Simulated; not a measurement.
NbC:
```yaml
crystal:
  lattice:
    - [0.00000, 2.24085, 2.24085]
    - [2.24085, 0.00000, 2.24085]
    - [2.24085, 2.24085, 0.00000]
  atoms:
    - { symbol: Nb, position: [0.00000, 0.00000, 0.00000] }
    - { symbol: C, position: [0.50000, 0.50000, 0.50000] }
```

Relaxed with r²SCAN.

Question: Map the valence electron density (e/Å³), cut off at 3 on the plane through (0.000, 0.000, 0.000) spanned by u = [1, 0, 0] and v = [0, 1, -1] in lattice vectors, from r²SCAN (plane waves, PAW).

Answer: x is the fraction of u, y of v (the angle between them is 90°; rows are the nearest grid lines); atoms in the plane: Nb at (0.00, 0.00), C at (0.50, 0.50).
```
y \ x   0.000  0.0625  0.188  0.250  0.375  0.438  0.562  0.625  0.750  0.812  0.938   1.00
------  -----  ------  -----  -----  -----  -----  -----  -----  -----  -----  -----  -----
1.00     3.00    3.00   3.00   1.60  0.307  0.236  0.236  0.307   1.60   3.00   3.00   3.00
0.938    3.00    3.00   3.00   1.44  0.316  0.256  0.256  0.316   1.44   3.00   3.00   3.00
0.875    3.00    3.00   2.31   1.06  0.355  0.323  0.323  0.355   1.06   2.31   3.00   3.00
0.750    1.60    1.44  0.713  0.556  0.631  0.713  0.713  0.631  0.556  0.713   1.44   1.60
0.688   0.605   0.570  0.489  0.556  0.930   1.11   1.11  0.930  0.556  0.489  0.570  0.605
0.625   0.307   0.316  0.448  0.631   1.28   1.53   1.53   1.28  0.631  0.448  0.316  0.307
0.562   0.236   0.256  0.459  0.713   1.53   1.70   1.70   1.53  0.713  0.459  0.256  0.236
0.438   0.236   0.256  0.459  0.713   1.53   1.70   1.70   1.53  0.713  0.459  0.256  0.236
0.375   0.307   0.316  0.448  0.631   1.28   1.53   1.53   1.28  0.631  0.448  0.316  0.307
0.312   0.605   0.570  0.489  0.556  0.930   1.11   1.11  0.930  0.556  0.489  0.570  0.605
0.250    1.60    1.44  0.713  0.556  0.631  0.713  0.713  0.631  0.556  0.713   1.44   1.60
0.125    3.00    3.00   2.31   1.06  0.355  0.323  0.323  0.355   1.06   2.31   3.00   3.00
0.0625   3.00    3.00   3.00   1.44  0.316  0.256  0.256  0.316   1.44   3.00   3.00   3.00
0.000    3.00    3.00   3.00   1.60  0.307  0.236  0.236  0.307   1.60   3.00   3.00   3.00
```

The density is the valence pseudo-density with augmentation charge, so density and ELF within about 1 Å of a nucleus are not all-electron values.

Space group Fm-3m (rock salt). The r²SCAN relaxation kept the symmetry of its start; of distortions, only those at the zone centre were tested. No spin polarisation was allowed.

Potentials: the later of the program's two PAW sets.
